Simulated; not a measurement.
ZrSe$_{2}$ (CdI2 type)

```xyz
3
Lattice="3.7351 0.0000 0.0000 -1.8676 3.2347 0.0000 0.0000 0.0000 6.0310" Properties=species:S:1:pos:R:3 pbc="T T T"
Zr     0.0000     0.0000     0.0000
Se     0.0000     2.1565     1.5988
Se     1.8676     1.0782     4.4323
```

Scan: atom 1 (Zr, nearest neighbour Se at 2.684 Å; its periodic images, 3.7 Å or more away, move with it) is displaced along Cartesian z, direction (0.000, 0.000, 1.000) in Cartesian axes, by s. The other atoms stay.

All values below come from PBE-D3(BJ) (plane waves to 420 eV, PAW, scalar-relativistic). k mesh 12×12×6 (Γ-centred), Fermi-Dirac smearing 0.05 eV. With partly filled bands, energies and forces of such displacements shift with the k mesh and the smearing. F∥ is the force on the atom along that direction. At this level the bands of ZrSe2 touch or barely overlap; measurements give the solid a gap. The PAW data are the program's earlier set. ZrSe2 is run without spin polarisation. ZrSe2 was relaxed with its symmetry unable to fall.

```csv
s (Å),F∥ (eV/Å)
-0.270,3.658
-0.216,2.912
-0.162,2.168
-0.108,1.435
-0.054,0.716
0.000,0.000
0.054,-0.716
0.108,-1.435
0.162,-2.168
0.216,-2.912
0.270,-3.658
```

### Question
What is the force constant k = d²E/ds² of this move at s = 0?

### Answer
13.3 eV/Å². The forces along the line at the two nearest points give (0.716 − (-0.716)) / (2·0.054) = 13.26 eV/Å²; the next pair corrects for the finite step.

(A displaced cell: forces are minus the slopes of the energy, force constants its curvatures, and phonons follow from these.)
